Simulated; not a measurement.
Input file for the program:

Input:
```yaml
crystal:
  lattice:
    - [-3.3881225217, 3.3881225217, 3.3881225217]
    - [3.3881225217, -3.3881225217, 3.3881225217]
    - [3.3881225217, 3.3881225217, -3.3881225217]
  atoms:
    - { symbol: N, position: [0.1294905922, 0.1294905922, 0.1294905922] }
    - { symbol: N, position: [0.8705094078, 0.5, 0.0] }
    - { symbol: N, position: [0.5, 0.0, 0.3705094078] }
    - { symbol: N, position: [0.0, 0.8705094078, 0.5] }
    - { symbol: N, position: [0.3705094078, 0.5, 0.0] }
    - { symbol: N, position: [0.6294905922, 0.6294905922, 0.6294905922] }
    - { symbol: N, position: [0.0, 0.3705094078, 0.5] }
    - { symbol: N, position: [0.5, 0.0, 0.8705094078] }
    - { symbol: Zr, position: [0.25, 0.625, 0.375] }
    - { symbol: Zr, position: [0.375, 0.25, 0.625] }
    - { symbol: Zr, position: [0.75, 0.875, 0.125] }
    - { symbol: Zr, position: [0.125, 0.75, 0.875] }
    - { symbol: Zr, position: [0.625, 0.375, 0.25] }
    - { symbol: Zr, position: [0.875, 0.125, 0.75] }
kpoints:
  mp_grid: { grid: [6, 6, 6] }
hamiltonian:
  xc: r2scan
  pseudopotentials: { kind: paw }
scf:
  occupations: { method: fixed }
phonons:
  method: dfpt
  response_accuracy: low
  eigenvectors: true
  rigid_motions: translations
  dielectric: true
  raman: true
```

Output (shortened):

```
Pseudopotential: N, paw, valence charge 5
Pseudopotential: Zr, paw, valence charge 12
Functional definition: r2SCAN
Crystal: 14 atoms, lattice volume = 155.574 Å³
Basis set: ecut = 500 eV, 3997 PW (Γ), exchange–correlation on 240×240×240 points (125 copies of the dense FFT grid, shifted against one another)
Bands: 70, of which v1, the nominal top of the filled ones, is band 56 counted from 1 (55 counted from 0)
Symmetry: 24 space group operations
k-points: 112 of 216 (irreducible under 1 space group operation, time reversal used)
SCF 1 converged in 9 iterations: F = -28273.150807 eV  dr2 = 1.88e-11
── the response to a field inside a basis, on 6×6×6 k-points: an SCF that follows is theirs, and a resumed run solves both again ──
Crystal: 14 atoms, lattice volume = 155.574 Å³
Bands: 57, of which v1, the nominal top of the filled ones, is band 56 counted from 1 (55 counted from 0)
k-points: 14 of 216 (time reversal used)
SCF 1 converged in 7 iterations: F = -28271.388688 eV  dr2 = 5.29e-11
SCF converged after 9 iterations
Free energy (F): -28273.150807 eV
Harris-Foulkes:  -28273.150807 eV  (|F-HF|=1.46e-11)
Internal energy: -28273.150807 eV  (E = F + TS)
E sigma→0 (E₀):  -28273.150807 eV
Fermi energy:    15.871404 eV
--- Per-component energies (eV) ---
  E_band       = -201.276199
  E_kinetic    = 3062.785758
  E_local      = -3892.701724  (includes V_loc(G=0)·N_el)
  E_nonlocal   = 816.583255
  E_hartree    = 1146.601854
  E_xc         = -1428.676743
  E_vxc        = -1964.228806  (∫ρ·V_xc dr)
  E_paw        = -18847.453613  (= ΣΔE_a)
  E_vpaw       = -629.468535  (= ΣTr[D̂ρ^β])
  E_aug_tail   = 0.000172  (compensation charges beyond the density's cutoff)
  E_vtau       = 112.549848  (kinetic-family band-sum trace: ∫τ·v_τ [+ j·A + Jᵃ·Aᵃ] dr)
  E_ewald      = -9129.064799
  E_core_change = -1.224967  (= ΣΔE_core)
  E_smearing   =  0.000000  (= −TS)
  E_closure    = 0.000000  (closes the sum)
  Σ components = -28273.150807   (vs F -28273.150807, Δ=0.00e0)
--- Band table (eV; the first three rows and the last of 112) ---
  k-point 0: bands = ["-34.4811", "-34.3442", "-34.3442", "-34.3442", "-34.2984", "-34.2984", "-12.3003", "-12.3003", "-12.3003", "-12.2019", "-12.2019", "-12.2019", "-12.1057", "-11.6918", "-11.6918", "-11.6918", "-11.6477", "-11.6477", "-11.4246", …
  k-point 1: bands = ["-34.4708", "-34.3500", "-34.3456", "-34.3452", "-34.3009", "-34.2982", "-12.3396", "-12.3296", "-12.2698", "-12.2369", "-12.1158", "-12.1153", "-12.0432", "-11.8041", "-11.7407", "-11.6894", "-11.5955", "-11.5517", "-11.5103", …
  k-point 2: bands = ["-34.4430", "-34.3712", "-34.3482", "-34.3475", "-34.3028", "-34.2987", "-12.3537", "-12.3467", "-12.2113", "-12.1855", "-12.0986", "-11.9948", "-11.9123", "-11.8651", "-11.7693", "-11.7273", "-11.6757", "-11.5468", "-11.5343", …
  k-point 111: bands = ["-34.3522", "-34.3522", "-34.3522", "-34.3522", "-34.3522", "-34.3522", "-12.1081", "-12.1081", "-12.1081", "-12.1081", "-12.1081", "-12.1081", "-12.0182", "-12.0182", "-11.5946", "-11.5946", "-11.5946", "-11.5946", "-11.5848", …
--- Phonons (Γ-DFPT): 3 representative perturbations + reference, on 112 of 216 k-points (Σ response iterations 24) ---
  ASR residual: 1.021e-3 → 0.000e0 eV/Å²; symmetrization residual: 3.908e-5 eV/Å²
  ASR residual per site (eV/Å²): 1.02e-3 1.02e-3 1.02e-3 1.02e-3 1.02e-3 1.02e-3 1.02e-3 1.02e-3 6.03e-5 6.03e-5 6.03e-5 6.03e-5 6.03e-5 6.03e-5
  Γ frequencies (cm⁻¹): 0.00 0.00 0.00 126.55 126.55 126.55 144.05 144.05 188.15 188.15 188.15 246.22 257.01 257.01 257.01 291.83 301.75 301.75 301.75 343.71 343.71 343.71 393.71 393.71 393.71 398.53 398.53 398.53 478.23 478.23 478.23 494.34 494.34 494.34 …
  ε∞ (high-frequency dielectric tensor):
       11.258027     0.000000     0.000000
        0.000000    11.258027     0.000000
        0.000000     0.000000    11.258027
  ε⁰ (static dielectric tensor: ions relaxed, cell fixed):
       43.964563     0.000000     0.000000
        0.000000    43.964563     0.000000
        0.000000     0.000000    43.964563
  ε⁰ − ε∞ (ionic part):
       32.706536     0.000000     0.000000
        0.000000    32.706536     0.000000
        0.000000     0.000000    32.706536
  softest optical mode at Γ: 126.55 cm⁻¹; the repairs (sum rule, projections) moved no ω² at Γ by more than (7.40 cm⁻¹)²
  Born effective charges Z* (e; rows j = field, columns β = displacement):
    site 0:
        -3.83138   -0.30538   -0.03713
        -0.03713   -3.83138   -0.30538
        -0.30538   -0.03713   -3.83138
    site 1:
        -3.83138    0.03713    0.30538
         0.30538   -3.83138   -0.03713
         0.03713   -0.30538   -3.83138
    site 2:
        -3.83138   -0.30538    0.03713
        -0.03713   -3.83138    0.30538
         0.30538    0.03713   -3.83138
    site 3:
        -3.83138    0.03713   -0.30538
         0.30538   -3.83138    0.03713
        -0.03713    0.30538   -3.83138
    site 4:
        -3.83138    0.30538    0.03713
         0.03713   -3.83138   -0.30538
         0.30538   -0.03713   -3.83138
    site 5:
        -3.83138   -0.03713   -0.30538
        -0.30538   -3.83138   -0.03713
        -0.03713   -0.30538   -3.83138
    site 6:
        -3.83138    0.30538   -0.03713
         0.03713   -3.83138    0.30538
        -0.30538    0.03713   -3.83138
    site 7:
        -3.83138   -0.03713    0.30538
        -0.30538   -3.83138    0.03713
         0.03713    0.30538   -3.83138
    site 8:
         4.71001    0.00000    0.00000
         0.00000    5.30775    0.18398
         0.00000   -0.18398    5.30775
    site 9:
         5.30775    0.00000   -0.18398
         0.00000    4.71001    0.00000
         0.18398    0.00000    5.30775
    site 10:
         4.71001    0.00000    0.00000
         0.00000    5.30775   -0.18398
         0.00000    0.18398    5.30775
    site 11:
         5.30775    0.00000    0.18398
         0.00000    4.71001    0.00000
        -0.18398    0.00000    5.30775
    site 12:
         5.30775    0.18398    0.00000
        -0.18398    5.30775    0.00000
         0.00000    0.00000    4.71001
    site 13:
         5.30775   -0.18398    0.00000
         0.18398    5.30775    0.00000
         0.00000    0.00000    4.71001
  Z* charge neutrality: 6.951e-2 e pre-enforcement
  solved inside a basis spanned on kpoints, on 6×6×6 k-points: ε∞ is read to err by 5.2e-2, Z* by 3.0e-2 e (field_mesh: kpoints solves on kpoints) …
  Raman tensors (in the event stream and the table raman_tensors.tsv) …
  optical modes at Γ without the LO–TO term, one row a degenerate level:
      ω (cm⁻¹)  modes    IR ((D/Å)²/amu)  static Raman (Å⁴/amu)  depolarisation
        126.55      3             0.0146                61.4448           0.750
        144.05      2             0.0000               124.0803           0.750
        188.15      3             0.0000                 0.0000               —
        246.22      1             0.0000                 0.0000               —
        257.01      3           254.7559               151.3542           0.750
        291.83      1             0.0000              2094.5161           0.000
        301.75      3             0.0000                 0.0000               —
        343.71      3           202.0949               954.9775           0.750
        393.71      3           245.9754               242.1775           0.750
        398.53      3             0.0000                 0.0000               —
        478.23      3             0.0000                 0.0000               —
        494.34      3             0.4466                39.8305           0.750
        572.21      1             0.0000                 0.0000               —
        590.90      2             0.0000                35.5949           0.750
        654.46      3             0.0000                 0.0000               —
        675.69      2             0.0000               168.5336           0.750
  optical modes at Γ + LO–TO along q̂ = [1.0000, 0.0000, 0.0000]:
      ω (cm⁻¹)  modes    IR ((D/Å)²/amu)  static Raman (Å⁴/amu)  depolarisation
        126.55      2             0.0097                40.9632           0.750
        126.55      1             0.0002                20.8172           0.750
        144.05      2             0.0000               124.0803           0.750
        188.15      3             0.0000                 0.0000               —
        246.22      1             0.0000                 0.0000               —
        257.01      2           169.8372               100.9028           0.750
        291.83      1             0.0000              2094.5161           0.000
        294.14      1             2.3441                 0.0313           0.750
        301.75      3             0.0000                 0.0000               —
        343.71      2           134.7300               636.6517           0.750
        368.33      1             1.4790               408.5181           0.750
        393.71      2           163.9836               161.4516           0.750
        398.53      3             0.0000                 0.0000               —
        478.23      3             0.0000                 0.0000               —
        494.21      1             0.0815                11.3507           0.750
        494.34      2             0.2977                26.5536           0.750
        572.21      1             0.0000                 0.0000               —
        590.90      2             0.0000                35.5949           0.750
        634.52      1           230.5243               104.2445           0.750
        654.46      3             0.0000                 0.0000               —
        675.69      2             0.0000               168.5336           0.750
  optical modes at Γ + LO–TO along q̂ = [0.0000, 1.0000, 0.0000]:
      ω (cm⁻¹)  modes    IR ((D/Å)²/amu)  static Raman (Å⁴/amu)  depolarisation
        126.55      2             0.0097                40.9632           0.750
        126.55      1             0.0002                20.8172           0.750
        144.05      2             0.0000               124.0803           0.750
        188.15      3             0.0000                 0.0000               —
        246.22      1             0.0000                 0.0000               —
        257.01      2           169.8372               100.9028           0.750
        291.83      1             0.0000              2094.5161           0.000
        294.14      1             2.3441                 0.0313           0.750
        301.75      3             0.0000                 0.0000               —
        343.71      2           134.7300               636.6517           0.750
        368.33      1             1.4790               408.5181           0.750
        393.71      2           163.9836               161.4516           0.750
        398.53      3             0.0000                 0.0000               —
        478.23      3             0.0000                 0.0000               —
        494.21      1             0.0815                11.3507           0.750
        494.34      2             0.2977                26.5536           0.750
        572.21      1             0.0000                 0.0000               —
        590.90      2             0.0000                35.5949           0.750
        634.52      1           230.5243               104.2445           0.750
        654.46      3             0.0000                 0.0000               —
        675.69      2             0.0000               168.5336           0.750
  optical modes at Γ + LO–TO along q̂ = [0.0000, 0.0000, 1.0000]:
      ω (cm⁻¹)  modes    IR ((D/Å)²/amu)  static Raman (Å⁴/amu)  depolarisation
        126.55      2             0.0097                40.9632           0.750
        126.55      1             0.0002                20.8172           0.750
        144.05      2             0.0000               124.0803           0.750
        188.15      3             0.0000                 0.0000               —
        246.22      1             0.0000                 0.0000               —
        257.01      2           169.8372               100.9028           0.750
        291.83      1             0.0000              2094.5161           0.000
        294.14      1             2.3441                 0.0313           0.750
        301.75      3             0.0000                 0.0000               —
        343.71      2           134.7300               636.6517           0.750
        368.33      1             1.4790               408.5181           0.750
        393.71      2           163.9836               161.4516           0.750
        398.53      3             0.0000                 0.0000               —
        478.23      3             0.0000                 0.0000               —
        494.21      1             0.0815                11.3507           0.750
        494.34      2             0.2977                26.5536           0.750
        572.21      1             0.0000                 0.0000               —
        590.90      2             0.0000                35.5949           0.750
        634.52      1           230.5243               104.2445           0.750
        654.46      3             0.0000                 0.0000               —
        675.69      2             0.0000               168.5336           0.750
```

Cost: about 100 core-minutes (a rough figure) on shared cores.

Space group I-43d. Symmetry was held in the r²SCAN relaxation; of distortions, only those at the zone centre were tested. No spin polarisation was allowed. Scalar-relativistic: spin–orbit coupling is off unless named, which matters more the heavier the elements.

Potentials: the later of the program's two PAW sets.

The program is a plane-wave DFT code.
